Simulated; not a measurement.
## Zr₂O (Pn-3m), work and stress of cleavage

The calculation used an electronic-structure code, DFT PBE, scalar-relativistic, plane waves, PAW. Settings: plane waves to 420 eV, k-mesh 10×10×5 (Γ-centred), Gaussian smearing 0.15 eV. No spin polarisation. Energies are free energies at this smearing, counted from the undisturbed cell; pressure is positive in compression.

Reference structure (relaxed at this level; it needn't be the usual structure):

```xyz
12
Lattice="0.0000 -4.8524 0.0000 0.0000 0.0000 -4.8524 9.7049 0.0000 0.0000" Properties=species:S:1:pos:R:3 pbc="T T T"
Zr    0.6066   -3.6393   -1.2131
Zr    5.4590   -3.6393   -1.2131
Zr    3.0328   -3.6393   -3.6393
Zr    7.8852   -3.6393   -3.6393
Zr    0.6066   -1.2131   -3.6393
Zr    5.4590   -1.2131   -3.6393
Zr    3.0328   -1.2131   -1.2131
Zr    7.8852   -1.2131   -1.2131
O     9.0983    0.0000    0.0000
O     4.2459    0.0000    0.0000
O     1.8197   -2.4262   -2.4262
O     6.6721   -2.4262   -2.4262
```

The cut lies on the cell's a–b face, a (1 0 0) plane (indices in the standard cell, whose axes needn't be the Cartesian ones shown) of area 23.55 Å², between layers 1.21 Å apart. Vector c is lengthened by d along the normal with the atoms' Cartesian places fixed: one unrelaxed cut a cell. The traction is positive where the two halves pull on each other.

```csv
d (Å),energy (J/m²),traction (GPa)
-0.30,0.36,-26.2
-0.15,0.08,-11.6
0.00,0.00,0.0
0.25,0.18,13.1
0.50,0.60,19.7
0.75,1.12,21.1
1.00,1.63,19.4
1.50,2.44,12.8
2.00,2.94,7.3
3.00,3.35,2.0
4.50,3.46,0.2
6.00,3.48,0.0
```

Question: What are the work of separation and the cleavage stress, and do they fit the universal binding curve?

Answer: The energy levels off near W ≈ 3.48 J/m² (the traction is down to 0.0 GPa), the energy of the two unrelaxed faces, 1.74 J/m² each on average. The largest sampled traction is 21.1 GPa at d = 0.75 Å, and a parabola through it and its two neighbours peaks at σ_max ≈ 21.1 GPa, d ≈ 0.74 Å. The curve E = W[1 − (1 + d/ℓ)exp(−d/ℓ)] peaks in traction at d = ℓ with σ_max = W/(eℓ); with 1 J/m² per Å = 10 GPa this W and σ_max give ℓ = 0.61 Å. A parabola through that curve at the same three d peaks at 0.61 Å, against 0.74 Å here, a fair fit. Real crystals break at far lower stress, because cracks concentrate it, and on the plane of lowest W, which needn't be this one.

The cut is rigid; relaxing the faces lowers these energies and usually the stresses.

No gap shows at this level, though a semilocal functional can close a small gap that the real compound has; without a gap these slopes depend on the k mesh and the smearing.

Cost: 12 runs of about 16 core-minutes in all, on Intel Xeon Platinum 8581C (Emerald Rapids) (shared hosts).